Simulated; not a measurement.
**Tl3B2As3 and its competing phases**

All numbers below come from an electronic-structure code, DFT PBE, scalar-relativistic, plane waves, PAW. All cells share a 420 eV cutoff and Γ-centred k meshes spaced about 0.3 Å⁻¹ or finer (0.25 for metals, 2π included). No spin polarisation.

Formation energies are uncorrected and refer to the elements' standard structures at the same level.

These are static total energies at zero pressure. Spin–orbit coupling, which can matter for Tl, is left out. The reference form of As is held partly by dispersion forces, which this level lacks.

The competitors are the elements and 4 reference phases of this chemical system (from databases or known types: B6As, BAs, Tl3As, TlAs), relaxed at the same level; other known phases may be missing.

The candidate was reached from: a relaxed cell, shaken at random and relaxed again.

```cif
data_structure
_symmetry_space_group_name_H-M 'P31m'
_symmetry_Int_Tables_number 157
_cell_length_a 6.2273
_cell_length_b 6.2273
_cell_length_c 5.9305
_cell_angle_alpha 90.000
_cell_angle_beta 90.000
_cell_angle_gamma 120.000
_cell_volume 199.17
loop_
_atom_site_label
_atom_site_type_symbol
_atom_site_symmetry_multiplicity
_atom_site_Wyckoff_symbol
_atom_site_fract_x
_atom_site_fract_y
_atom_site_fract_z
_atom_site_occupancy
Tl1 Tl 2 b 0.66667 0.33333 0.25340 1
Tl2 Tl 1 a 0.00000 0.00000 0.05204 1
B1 B 2 b 0.66667 0.33333 0.74699 1
As1 As 3 c 0.34791 0.00000 0.72448 1
```

Q: Into what would it decompose?

A: Its formation energy is 0.264 eV/atom. The lowest competing mixture at this composition is this:

```json
{"phase": "Tl", "space group": "-", "source": "element", "share of atoms": "0.3750", "ΔE_f (eV/atom)": "-0.0014"}
{"phase": "As", "space group": "-", "source": "element", "share of atoms": "0.3333", "ΔE_f (eV/atom)": "-0.0005"}
{"phase": "B6As", "space group": "R-3m (No. 166)", "source": "Materials Project", "share of atoms": "0.2917", "ΔE_f (eV/atom)": "-0.174"}
```

The lowest database cells of Tl (-0.0014) and As (-0.0005) lie slightly below the reference, hence the non-zero entries.

The mixture lies at -0.051 eV/atom, and the candidate lies 0.32 eV/atom above it. The margin is far too high for a likely synthesis.
